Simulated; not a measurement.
WGeN4Si:
```
CELL_PARAMETERS angstrom
      2.94033     0.00000     0.00000
     -1.47017     2.54640     0.00000
      0.00000     0.00000    41.00000
ATOMIC_POSITIONS crystal
  N  0.66667 0.33333 0.41284
  Si 0.00000 0.00000 0.42441
  N  0.00000 0.00000 0.46675
  W  0.33333 0.66667 0.49687
  N  0.00000 0.00000 0.52690
  Ge 0.00000 0.00000 0.57198
  N  0.66667 0.33333 0.58716
```
Free-standing layer in the xy plane with vacuum along z and no interaction between images.

Relaxed with r²SCAN+D4. Special points in fractions of this cell's reciprocal vectors: Γ (0.000, 0.000, 0.000); M (0.500, 0.000, 0.000); K (0.333, 0.333, 0.000).

Problem. List the band energies nearest the valence-band maximum at these points for r²SCAN+D4 with spin–orbit coupling in a plane-wave PAW code.

Solution. In eV from the valence-band maximum; about four levels below and three above (degenerate sets whole), none deeper than 8.9 eV; points with the same levels are listed once.

```csv
k,below,above
Γ,-2.65 -2.65 0.00 0.00,2.81 2.81 2.88 2.88
M,-2.45 -2.45 -1.34 -1.34,2.60 2.60 3.20 3.20
K,-2.85 -2.77 -0.74 -0.30,1.77 1.79 4.16
```

Space group P3m1 (Janus MA2Z4-type). The layer was typed in or built on a layer type; whether it exists free-standing was not checked. The cell was relaxed with r²SCAN+D4 under the symmetry of its start; whether a distortion lowers the energy is not shown. No spin polarisation was allowed.

Potentials: the later of the program's two PAW sets.
